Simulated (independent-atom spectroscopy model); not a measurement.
# Angle-resolved photoemission from 20 nm WSe₂ on GaAs

Simulated: angle-resolved photoelectron peak ratio of a uniform film on a substrate, with effective attenuation lengths from TPP-2M inelastic mean free paths (nominal band gaps) corrected for elastic scattering by the single-scattering albedo, Dirac-Hartree-Slater cross sections, magic-angle geometry in the dipole approximation. Angles are from the surface normal. Film WSe₂ (8.66 g/cm³) on GaAs (5.32 g/cm³), photon energy 5414.7 eV, peaks W 3d5/2 (film) and As 2p3/2 (substrate).

Attenuation lengths: 4.42 nm for the film peak in the film, 4.95 nm for the substrate peak in the film and 6.23 nm in the substrate.

The ratio is R = R∞·[1 − exp(−d/(L_f cos θ))]/exp(−d/(L_s cos θ)), with L_f and L_s the first two lengths and R∞ = 1.636 the ratio of the bulk signals, which holds the third.

| emission angle (°) | film/substrate ratio |
| --- | --- |
| 0 | 92.3 |
| 10 | 98.4 |
| 20 | 120 |
| 30 | 174 |
